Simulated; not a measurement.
**Which crystals distort when shaken?**

Calculated with a plane-wave PAW code (scalar-relativistic, PAW set soft_2), not measured. The perfect supercell of each relaxed crystal is shaken by about 0.04 Å and relaxed again at fixed cell, without symmetry. A gain in energy shows that the symmetric structure isn't a minimum at this level of theory; gains under about 1 meV an atom are noise of the supercell's mesh, and no gain tests only distortions that fit this supercell.

| crystal | space group | method | atoms in the supercell | energy gained (meV/atom) | largest move (Å) | notes |
| --- | --- | --- | --- | --- | --- | --- |
| Al2O3 | 167 | PBEsol | 40 | 0.0 | 0.00 | – |
| KBaCeBiO6 | 216 | PBE+U (Ce 5 eV) | 20 | 3.2 | 0.30 | – |
| GaP | 216 | PBEsol | 32 | 0.0 | 0.00 | – |
| GdBi2BrO4 | 123 | PBE+U (Gd 6 eV) | 16 | 0.0 | 0.00 | a |
| NaGdO2 | 141 | PBE+U (Gd 6 eV) | 16 | 0.0 | 0.00 | a |
| Ba2LaTaO6 | 12 | PBEsol | 20 | 0.0 | 0.06 | – |
| EuI2 | 14 | PBE+U (Eu 6 eV) | 24 | 0.0 | 0.01 | a |
| SrLaAlO4 | 107 | PBE+U (O 5.5 eV) | 28 | 0.0 | 0.00 | – |

Notes: a, open f or d shells may hold a state above the lowest.

Q: Which of them gain more than 2 meV an atom?

A: KBaCeBiO6.

Timing: 37 timed runs behind this (1 unconverged or failed) lasted 1.4 s to 15 min of wall time each (median 17 s), on 8 threads of various AMD EPYC, Arm Neoverse and Intel Xeon processors. The hosts were shared, so the times are rough. The program was a development build.
